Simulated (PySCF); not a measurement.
A molecule has these computed properties:

mean static polarisability (M06-2X/def2-TZVP, PySCF; gas phase, geometry PBE0-D3(BJ)/def2-SVP): 22.8 bohr³
mean static polarisability (CAM-B3LYP/def2-TZVP, PySCF; gas phase, geometry TPSSh-D3(BJ)/def2-SVP): 24.0 bohr³
highest occupied level (CAM-B3LYP/def2-TZVP, PySCF; gas phase, geometry TPSSh-D3(BJ)/def2-SVP): -14.28 eV
dipole moment (M06-2X/def2-TZVP, PySCF; gas phase, geometry PBE0-D3(BJ)/def2-SVP): 0.00 D
orbital gap (PBE/def2-TZVP, PySCF; gas phase, geometry TPSSh-D3(BJ)/def2-SVP): 7.33 eV
dipole moment (CAM-B3LYP/def2-TZVP, PySCF; gas phase, geometry TPSSh-D3(BJ)/def2-SVP): 0.00 D
dipole moment (PBE/def2-TZVP, PySCF; gas phase, geometry TPSSh-D3(BJ)/def2-SVP): 0.00 D
orbital gap (CAM-B3LYP/def2-TZVP, PySCF; gas phase, geometry TPSSh-D3(BJ)/def2-SVP): 13.28 eV
highest occupied level (M06-2X/def2-TZVP, PySCF; gas phase, geometry PBE0-D3(BJ)/def2-SVP): -14.94 eV

Q: Identify it.
A. CH4Br2Ge (SMILES [CH3][GeH]([Br])[Br])
B. H3Cl3GeSi (SMILES [SiH3][Ge]([Cl])([Cl])[Cl])
C. CH2BF3O (SMILES OBC(F)(F)F)
D. F4Ge (SMILES [F][Ge]([F])([F])[F])

A: D, F4Ge (SMILES [F][Ge]([F])([F])[F]). The others differ: CH4Br2Ge (SMILES [CH3][GeH]([Br])[Br]) has dipole moment 2.51 D (PBE/def2-TZVP, PySCF; gas phase, geometry B3LYP-D3(BJ)/def2-SVP) and dipole moment 2.65 D (CAM-B3LYP/def2-TZVP, PySCF; gas phase, geometry B3LYP-D3(BJ)/def2-SVP); H3Cl3GeSi (SMILES [SiH3][Ge]([Cl])([Cl])[Cl]) has highest occupied level -9.79 eV (M06-2X/def2-TZVP, PySCF; gas phase, geometry B3LYP-D3(BJ)/def2-SVP) and orbital gap 4.84 eV (PBE/def2-TZVP, PySCF; gas phase, geometry B3LYP-D3(BJ)/def2-SVP); CH2BF3O (SMILES OBC(F)(F)F) has highest occupied level -11.14 eV (CAM-B3LYP/def2-TZVP, PySCF; gas phase, geometry B3LYP-D3(BJ)/def2-SVP) and orbital gap 5.72 eV (PBE/def2-TZVP, PySCF; gas phase, geometry B3LYP-D3(BJ)/def2-SVP).
